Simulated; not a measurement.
Generalised stacking fault of NbN (rock salt) on the {110} plane. The cell below holds the perfect crystal with the plane normal along z; tilting its third vector by the shift puts one fault into each cell, between planes 1.56 Å apart, at fixed cell height.

```
CELL_PARAMETERS angstrom
      3.12630     0.00000     0.00000
      0.00000     4.42125     0.00000
      1.56315     2.21063     4.68945
ATOMIC_POSITIONS crystal
  N  0.00000 0.00000 0.83333
  N  0.33333 0.33333 0.16667
  N  0.66667 0.66667 0.50000
  Nb 0.00000 0.50000 0.83333
  Nb 0.33333 0.83333 0.16667
  Nb 0.66667 0.16667 0.50000
```

In-plane vectors a = (3.126, 0.000) Å, b = (0.000, 4.421) Å, area 13.82 Å². The shift is s times the vector a (length 3.126 Å), so s = 1 restores the start. Atoms relax along the normal only. γ = [E(shift) − E(0)] / area.

The numbers are results of PBE (plane waves to 420 eV, PAW, scalar-relativistic), not measurements. k mesh 13×13×13 (Γ-centred), Fermi-Dirac smearing 0.05 eV. E is the zero-smearing estimate. Some relaxations began with atoms very close together and may have settled on another branch. With partly filled bands, the k mesh leaves noise in γ, roughly 0.02 J/m² as judged from a few cases. Faults lie only 4.7 Å apart, and holding the cell height raises γ above its relaxed value. NbN is run without spin polarisation. NbN was relaxed with its symmetry unable to fall. This is a high-temperature form of NbN. γ is measured from zero shift. The last digit holds for this mesh only.

```json
[
 {"s": "0.000", "γ (J/m²)": "0.00"},
 {"s": "0.083", "γ (J/m²)": "0.38"},
 {"s": "0.167", "γ (J/m²)": "1.08"},
 {"s": "0.250", "γ (J/m²)": "1.64"},
 {"s": "0.333", "γ (J/m²)": "2.00"},
 {"s": "0.417", "γ (J/m²)": "withheld"},
 {"s": "0.500", "γ (J/m²)": "2.19"},
 {"s": "0.583", "γ (J/m²)": "withheld"},
 {"s": "0.667", "γ (J/m²)": "2.00"},
 {"s": "0.750", "γ (J/m²)": "1.64"},
 {"s": "0.833", "γ (J/m²)": "1.08"},
 {"s": "0.917", "γ (J/m²)": "0.38"}
]
```

Problem. Fit a Fourier form (three harmonics of 1 − cos and sin) to the given rows and predict γ at s = 0.417.

Solution. Least squares on the 10 given rows: γ = (1.034)·[1 − cos(2πs)] + (0.284)·[1 − cos(4πs)] + (0.067)·[1 − cos(6πs)], in J/m²; root-mean-square residual 0.022 J/m². At 0.417 the fit gives 2.14 J/m²; the calculation gives 2.16 J/m², so the interpolation is off by -0.02 (-0.9 %). 

(The slope of γ gives the shear force per area between the displaced halves; near zero shift its curvature is an elastic stiffness.)
